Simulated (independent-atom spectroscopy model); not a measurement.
## Ion backscattering of NaSr₂ReO₆

Material: NaSr₂ReO₆, density 5.755 g/cm³ (from a DFT-relaxed cell). Simulated ion backscattering from a thin film (Rutherford cross sections with L'Ecuyer screening, mean atomic weights, no energy loss or resonances); ideal resolution, and atoms about as light as the ion give no peak.

Conditions: 2 MeV ⁷Li ions, scattering angle 120°.

| energy (keV) | assignment | relative intensity | kinematic factor | cross section (b/sr) |
| --- | --- | --- | --- | --- |
| 481 | O | 5.5 | 0.2407 | 0.259 |
| 774 | Na | 2.0 | 0.3869 | 0.560 |
| 1572 | Sr | 51.8 | 0.7860 | 7.36 |
| 1786 | Re | 100.0 | 0.8931 | 28.4 |

Q: How do the shares of the listed intensity compare with the atomic fractions?

A: Re: 62.8 % of the intensity, 10.0 % of the atoms; Sr: 32.5 % of the intensity, 20.0 % of the atoms; O: 3.4 % of the intensity, 60.0 % of the atoms; Na: 1.2 % of the intensity, 10.0 % of the atoms. The Rutherford cross section grows roughly as Z².
